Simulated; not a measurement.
Problem. Each is relaxed and computed with an electronic-structure code at the PBEsol level (PAW). Which is the only one with a gap?
A. W2C, Pbcn (W on 8d, C on 4c)
B. AlBW, Cmcm (W on 4c, Al on 4c, B on 4c)
C. P2W, Cmc2_1 (P on 4a, P on 4a, W on 4a)
D. WO3, P4/nmm (W on 2c, O on 2c, O on 4d)

Solution. D, WO3, P4/nmm (W on 2c, O on 2c, O on 4d). WO3: gap 0.57 eV; W2C: metal; P2W: metal; AlBW: metal. Standing as an ambient phase not checked: WO3, P4/nmm (W on 2c, O on 2c, O on 4d); W2C, Pbcn (W on 8d, C on 4c); P2W, Cmc2_1 (P on 4a, P on 4a, W on 4a); AlBW, Cmcm (W on 4c, Al on 4c, B on 4c). All cells were relaxed under the symmetry of their starts (and spin orders); stability against distortions was not tested throughout. Rows with no word on spin ran without spin polarisation. Scalar-relativistic: spin–orbit coupling is off unless named, which matters more the heavier the elements.

Potentials: the later of the program's two PAW sets.
